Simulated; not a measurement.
**Gradients in TiTl2I6O18 at several cell volumes**

Reference cell: a refined structure from the COD whose atoms were relaxed with PBE, the cell held.

```cif
data_TiTl2I6O18
_symmetry_space_group_name_H-M 'R-3:H'
_symmetry_Int_Tables_number 148
_cell_length_a 11.4167
_cell_length_b 11.4167
_cell_length_c 11.3953
_cell_angle_alpha 90.000
_cell_angle_beta 90.000
_cell_angle_gamma 120.000
loop_
_atom_site_label
_atom_site_type_symbol
_atom_site_symmetry_multiplicity
_atom_site_Wyckoff_symbol
_atom_site_fract_x
_atom_site_fract_y
_atom_site_fract_z
Ti Ti 3 b 0.0000 0.0000 0.5000
Tl Tl 6 c 0.0000 0.0000 0.8310
I I 18 f 0.3153 0.0498 0.3896
O10 O 18 f 0.1542 0.0583 0.3941
O16 O 18 f 0.3770 0.1379 0.5307
O22 O 18 f 0.3986 0.1911 0.2873
```

One atom of each set is listed; the run and its k-mesh use a cell of 27 atoms with edges of 7.61, 7.61, 7.61 Å.

The numbers come from a DFT calculation (PBE, plane waves and PAW, scalar-relativistic, 420 eV cutoff, Γ-centred 3×3×3 k-points, Fermi–Dirac smearing 0.02 eV).

The cell is scaled uniformly, and the ions keep their fractional positions. Five of the sites with a gradient are followed.

| V/V₀ | Ti V_zz (η) | Tl V_zz (η) | I V_zz (η) | O10 V_zz (η) | O16 V_zz (η) |
| --- | --- | --- | --- | --- | --- |
| 0.96 | -0.98 (0.00) | 3.31 (0.00) | -53.4 (0.33) | 11.88 (0.10) | 12.90 (0.14) |
| 0.99 | -0.85 (0.00) | 3.19 (0.00) | -51.7 (0.33) | 12.29 (0.10) | 13.41 (0.13) |
| 1.00 | -0.81 (0.00) | 3.14 (0.00) | -51.1 (0.32) | 12.41 (0.10) | 13.58 (0.13) |
| 1.04 | -0.65 (0.00) | 2.98 (0.00) | -49.0 (0.32) | 12.92 (0.11) | 14.24 (0.12) |
| 1.06 | ? | ? | ? | ? | ? |

Task: Fill in the row for V/V₀ = 1.06 (V_zz in 10²¹ V/m²).

Result: Ti: -0.58 (0.00), Tl: 2.91 (0.00), I: -47.9 (0.31), O10: 13.16 (0.11), O16: 14.56 (0.12). Worked for I: a power law through the other 4 rows, |V_zz| = 51.1 × (V/V₀)^-1.08, gives 48.0 at V/V₀ = 1.06, against 47.9 from the run (+0.1 %). Logarithmic slopes d ln|V_zz|/d ln V over the series: Ti -5.4, Tl -1.3, I -1.1, O10 1.0, O16 1.2. Point charges on a uniformly scaled lattice would give −1; charge that moves in the bonds makes the difference. Slopes far above 3 in size belong to small values that are left over from large contributions.

The atoms aren't relaxed in the scaled cells (forces up to 1.4 eV/Å): every bond scales with the cell, where a real crystal would keep its stiff bonds nearly fixed.

Spin–orbit coupling is left out, which by the program's warning shifts gradients at and beside heavy atoms such as Tl by some per cent, and by up to a factor of two.

Run times: 5 timed runs behind this (inputs of 27 atoms) needed 39 s to 2.1 min of wall time each (median 48 s), on 2 threads of Intel Xeon at 2.5 GHz (Skylake/Cascade Lake). Launch command: `dft run input.yaml --threads 2 --pin off --max-ram 5120MiB --backend cpu --events-out ev --progress --plain --runs-dir out`. The hosts were shared, and the program was a development build.
